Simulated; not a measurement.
SiO2 in space group P4_32_12 (No. 96; Si on 4a, O on 8b), plane-wave PAW PBEsol. The conduction-band minimum lies at Γ, with 1 equivalent valley. Second derivatives d²E/dk² of the lowest band at one valley (eV·Å²), along Cartesian directions:

```csv
direction,d²E/dk²
[100],14.11
[010],14.11
[001],14.15
[110],14.11
[101],14.13
[011],14.13
```

Find the principal effective masses, the density-of-states mass and the conductivity mass.

Off-diagonal terms follow from H_xy = H[110] − (H_xx + H_yy)/2, and m*/mₑ = 7.620 eV·Å² over each eigenvalue: 0.54, 0.54, 0.54. One valley's DOS mass (m₁m₂m₃)^(1/3) = 0.54, conductivity mass 3/(Σ 1/mᵢ) = 0.54 mₑ.

What effective density of states Nc follows at 300 K for parabolic valleys?

Nc = 2.509e19 × 1 × (0.54)^(3/2) ≈ 1.0e19 cm⁻³.

The first step of the workflow began from a Materials Project structure, measured or hypothetical; the Crystallography Open Database files this formula in space group No. 96, but the cells were not matched. It is not the phase usual at ambient conditions (space group No. 92, 152, 154). The PBEsol relaxation kept the symmetry of its start; whether a distortion lowers the energy is not shown.

Potentials: the later of the program's two PAW sets.

Edges and masses are those of Kohn–Sham bands, whose gap is no quasiparticle gap.
